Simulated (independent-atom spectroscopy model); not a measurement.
X-ray reflectivity of Ru / Ag / GaN

Calculated: specular X-ray reflectivity by Parratt recursion with Névot-Croce roughness and Henke factors; no beam divergence or background; θ is the grazing angle of incidence, not 2θ. Photon energy 6930.3 eV; layers from the top.

| layer | density (g/cm³) | thickness (nm) | roughness of its top (nm) |
| --- | --- | --- | --- |
| Ru | 11.84 | 15.2 | 0.71 |
| Ag | 9.85 | 2.43 | 0.81 |
| GaN | 6.15 | substrate | 0.17 |

(θ (°), log₁₀ R): (0.100, -0.02), (0.150, -0.03), (0.200, -0.03), (0.250, -0.05), (0.300, -0.06), (0.350, -0.07), (0.400, -0.10), (0.450, -0.13), (0.500, -0.20), (0.550, -0.39), (0.600, -0.95), (0.650, -1.24), (0.700, -1.20), (0.750, -1.51), (0.800, -2.02), (0.850, -2.06), (0.900, -1.95), (0.950, -2.09), (1.000, -2.45), (1.050, -2.76), (1.100, -2.65), (1.150, -2.60), (1.200, -2.78), (1.250, -3.17), (1.300, -3.43), (1.350, -3.20), (1.400, -3.10), (1.450, -3.25), (1.500, -3.70), (1.550, -4.35), (1.600, -3.86), (1.650, -3.57), (1.700, -3.59), (1.750, -3.90), (1.800, -4.77), (1.850, -4.98), (1.900, -4.16), (1.950, -3.98), (2.000, -4.09), (2.050, -4.52), (2.100, -5.64), (2.150, -4.95), (2.200, -4.48), (2.250, -4.40), (2.300, -4.59), (2.350, -5.05), (2.400, -5.49), (2.450, -5.05), (2.500, -4.81), (2.550, -4.82), (2.600, -5.03), (2.650, -5.37), (2.700, -5.44), (2.750, -5.22), (2.800, -5.12), (2.850, -5.18), (2.900, -5.36), (2.950, -5.53), (3.000, -5.51), (3.050, -5.41)

The reflectivity stays below one half from 0.55° on. Away from its ends the grid shows 10 minima deeper than 0.02 in log₁₀ R, and log₁₀ R is -5.4 at 3.05°.
